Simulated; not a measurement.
# What DFT gives for TePd

```xyz
2
Lattice="0.0000 3.0112 3.0112 3.0112 0.0000 3.0112 3.0112 3.0112 0.0000" Properties=species:S:1:pos:R:3 pbc="T T T"
Pd    0.0000    0.0000    0.0000
Te    1.5056    1.5056    1.5056
```

Level: PBEsol, no spin polarisation; 420 eV; 10×10×10 Γ-centred mesh; fermi-dirac occupations (width 0.1 eV); the program, fixed geometry.

**Stress.** The pressure is -2.7 GPa (compression positive), so with the atoms held at these fractions the cell would first shrink.
**Formation energy.** -0.10 eV an atom against the elements' usual phases (free molecules for gases, crystals otherwise, with no correction for O₂ or N₂), so it is bound against them; other compounds may still compete. Relaxing would lower it.
**At the Fermi level.** It is a metal, with about 1.7 states/eV a cell as the mean within 0.25 eV of the Fermi level, mostly Te p (58 %) and Pd d (36 %).
**Contacts.** Pd–Te at 2.61 Å: least valence density 0.48 e/Å³ and ELF 0.42 there. Both are smooth PAW fields, read partly inside the augmentation spheres.

Origin: a known structure type with other elements, at an estimated volume, so it need not be a known compound.

The run behind this (2 atoms in its input) needed 20 s (wall time) on one thread (processor not recorded). The program was a development build.
